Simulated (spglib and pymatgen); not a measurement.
A powder of TaRu is tetragonal.

Simulated powder pattern, Cu Kα, λ = 1.54184 Å (kinematic, ideal powder, no thermal factors, no anomalous dispersion; the 18 strongest lines at most, above 1 %, up to 2θ = 90°):

```tsv
2θ (°)	I/Imax (%)
26.13	5.2
29.37	7.9
39.72	100
42.02	43
50.16	4.3
53.77	10
60.93	14
62.45	2.4
67.44	1.9
69.06	1.8
70.49	19
75.22	31
85.59	11
```

Problem. What lattice and cell parameters give these lines?

Solution. Centring P, a = b = 3.041 Å, c = 3.410 Å, α = β = γ = 90.00°. Lines: 26.13° (001), 29.37° (100), 39.72° (101), 42.02° (110), 50.16° (111), 53.77° (002), 60.93° (200), 62.45° (102), 67.44° (201), 69.06° (210), 70.49° (112), 75.22° (211), 85.59° (202). The structure behind the pattern has space group P4/mmm (No. 123); the lines alone need not fix it.

The structure is the DFT-relaxed one (GGA, GGA+U or r2SCAN) of Materials Project entry mp-1601. (spglib and pymatgen; tolerance 0.01 Å.)
